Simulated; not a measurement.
Each is relaxed and computed with PBE (plane waves, PAW). Which is the only metal?
A. Te2W, R3m (W on 3a, Te on 3a, Te on 3a)
B. Zn3P4W, Pmn2_1 (Pearson symbol oP16)
C. Ge2W, P6/mmm (W on 1a, Ge on 2d)
D. WSe2, P6_3/mmc (W on 2c, Se on 4f)

C, Ge2W, P6/mmm (W on 1a, Ge on 2d). Ge2W: metal; WSe2: gap 1.47 eV (indirect); Te2W: gap 1.06 eV; Zn3P4W: gap 0.32 eV (indirect). Constructed cells (a structure type filled with these elements, in neither database checked): Ge2W, P6/mmm (W on 1a, Ge on 2d); Te2W, R3m (W on 3a, Te on 3a, Te on 3a). Typed or built starts, not in the databases checked: Zn3P4W, Pmn2_1 (Pearson symbol oP16). Relaxed far from the usual cell of the phase: WSe2, P6_3/mmc (W on 2c, Se on 4f). Weakly bound layers, chains or molecules computed without a dispersion correction, so cells and soft constants are ill determined: WSe2, P6_3/mmc (W on 2c, Se on 4f); Te2W, R3m (W on 3a, Te on 3a, Te on 3a). All cells were relaxed under the symmetry of their starts (and spin orders); stability against distortions was not tested throughout. Rows with no word on spin ran without spin polarisation. Spin–orbit coupling is left out wherever it is not named.

Potentials: the later of the program's two PAW sets.
